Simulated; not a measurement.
CrPdO2 (R-3m), relaxed with PBE (plane waves, PAW): a = 2.971 Å, b = 2.971 Å, c = 18.116 Å, α = 90.00°, β = 90.00°, γ = 120.00°.

| Item | Value |
|---|---|
| ΔH_f (eV/atom) | -1.34 |
| spin order and moments (μB) | ferromagnetic; net 0.74 per atom; largest site about 2.8 |

Question: The same phase is relaxed and computed with r²SCAN in the same code. What are the cell and these values now?

Answer: a = b = 2.9423 Å, c = 18.0451 Å, α = β = 90.00°, γ = 120.00°.

- ΔH_f (eV/atom) = -1.67
- spin order and moments (μB) = ferromagnetic; net 0.75 per atom; largest site about 2.8

Spin orders computed, not proven ground states: CrPdO2, R-3m (Cr on 3b, Pd on 3a, O on 6c) with PBE ferromagnetic; CrPdO2, R-3m (Cr on 3b, Pd on 3a, O on 6c) with r²SCAN ferromagnetic. Standing as an ambient phase not checked: CrPdO2, R-3m (Cr on 3b, Pd on 3a, O on 6c). All cells were relaxed under the symmetry of their starts (and spin orders); stability against distortions was not tested throughout. No Hubbard U is applied. Spin–orbit coupling is left out wherever it is not named.

Potentials: the later of the program's two PAW sets.

The program is a plane-wave DFT code.

Formation energies count from the lowest solids of the elements computed at the same level, not from gases.
